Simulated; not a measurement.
HgS (zinc blende)

```
HgS
1.0
    0.00000     2.96421     2.96421
    2.96421     0.00000     2.96421
    2.96421     2.96421     0.00000
S Hg
1 1
Direct
  0.25000   0.25000   0.25000
  0.00000   0.00000   0.00000
```

E(V) scan at fixed shape, V₀ the volume above. Symmetry pins the atoms to their sites.

Computed with r2SCAN (plane waves to 500 eV, PAW, scalar-relativistic). k mesh 10×10×10 (Γ-centred), Fermi-Dirac smearing 0.05 eV. Energies are smeared free energies. Compression counts positive. At this level the bands of HgS touch or barely overlap. HgS was relaxed with its symmetry unable to fall. Spin-orbit coupling is left out, though Hg is heavy. The zero of ΔE is the relaxed starting cell. The last digit holds for this mesh only.

```json
[
 {"V (Å³/atom)": "24.483", "ΔE (meV/atom)": "19.3"},
 {"V (Å³/atom)": "24.795", "ΔE (meV/atom)": "withheld"},
 {"V (Å³/atom)": "25.108", "ΔE (meV/atom)": "6.6"},
 {"V (Å³/atom)": "25.420", "ΔE (meV/atom)": "2.9"},
 {"V (Å³/atom)": "25.733", "ΔE (meV/atom)": "0.7"},
 {"V (Å³/atom)": "26.045", "ΔE (meV/atom)": "0.0"},
 {"V (Å³/atom)": "26.358", "ΔE (meV/atom)": "0.7"},
 {"V (Å³/atom)": "26.670", "ΔE (meV/atom)": "2.6"},
 {"V (Å³/atom)": "26.983", "ΔE (meV/atom)": "5.8"},
 {"V (Å³/atom)": "27.295", "ΔE (meV/atom)": "10.0"},
 {"V (Å³/atom)": "27.608", "ΔE (meV/atom)": "15.3"}
]
```

Fit a third-order Birch-Murnaghan form (E₀, V₀, B₀, B₀′ free) to the given rows and predict ΔE at V = 24.795.

Least squares on the 10 given rows: ΔE = E₀ + (9V₀B₀/16)·y²·[2 + (B₀′ − 4)y], y = (V₀/V)^(2/3) − 1, with V₀ = 26.044 Å³/atom, B₀ = 58.50 GPa (160.2 GPa = 1 eV/Å³; the term in eV is multiplied by 1000), B₀′ = 4.87, E₀ = 0.01 meV/atom; root-mean-square residual 0.02 meV/atom. At 24.795 the fit gives 12.0 meV/atom; the calculation gives 12.1 meV/atom, so the interpolation is off by -0.1 (-0.8 %). For the pressure the fit gives 3.2 GPa against the computed 3.2 GPa.

(Under strain, the slope of the energy per volume gives the stress and its curvature an elastic modulus.)
